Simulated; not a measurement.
AlV₂C:
```cif
data_C2Al2V4
_chemical_formula_sum 'Al2 V4 C2'
_space_group_name_H-M_alt 'P 1'
_space_group_IT_number 1
_cell_length_a 2.87895
_cell_length_b 2.87895
_cell_length_c 13.02191
_cell_angle_alpha 90.000
_cell_angle_beta 90.000
_cell_angle_gamma 120.000
loop_
_space_group_symop_operation_xyz
  'x, y, z'
loop_
_atom_site_label
_atom_site_type_symbol
_atom_site_fract_x
_atom_site_fract_y
_atom_site_fract_z
_atom_site_occupancy
Al1 Al 0.33333 0.66667 0.25000 1
Al2 Al 0.66667 0.33333 0.75000 1
V1 V 0.33333 0.66667 0.58512 1
V2 V 0.66667 0.33333 0.41488 1
V3 V 0.66667 0.33333 0.08512 1
V4 V 0.33333 0.66667 0.91488 1
C1 C 0.00000 0.00000 0.00000 1
C2 C 0.00000 0.00000 0.50000 1
```

Relaxed with PBEsol.

Q: Decompose the optical modes at the zone centre into irreducible representations, and say which are infrared and Raman allowed.

A: Point group 6/mmm: Γ_opt = A1g + 2A2u + 2B1g + 2B2u + E1g + 2E1u + 2E2g + 2E2u. Infrared: A2u, E1u. Raman: A1g, E1g, E2g.

Q: Assign frequencies (DFPT, the unnamed program at the PBEsol level (PAW)).

A: E2u 110, E2g 162, B2u 165, E1u 195, B1g 267, E2g 268, E1g 268, A2u 354, A1g 366, B1g 394, A2u 689, B2u 689, E1u 723, E2u 723 cm⁻¹.

Subscripts of B labels follow the axes of the standard setting.

Space group P6_3/mmc. The cell was relaxed with PBEsol under the symmetry of its start; of distortions, only those at the zone centre were tested. The run is not spin-polarised. As this level gives no gap, phonon frequencies hold no LO–TO term and depend on the k-mesh and smearing (Fermi–Dirac, 0.1 eV here).

Potentials: the earlier of the program's two PAW sets. The files were generated under PBE; for other functionals the program regenerates the frozen cores, and for LDA and PBEsol the local potential too.
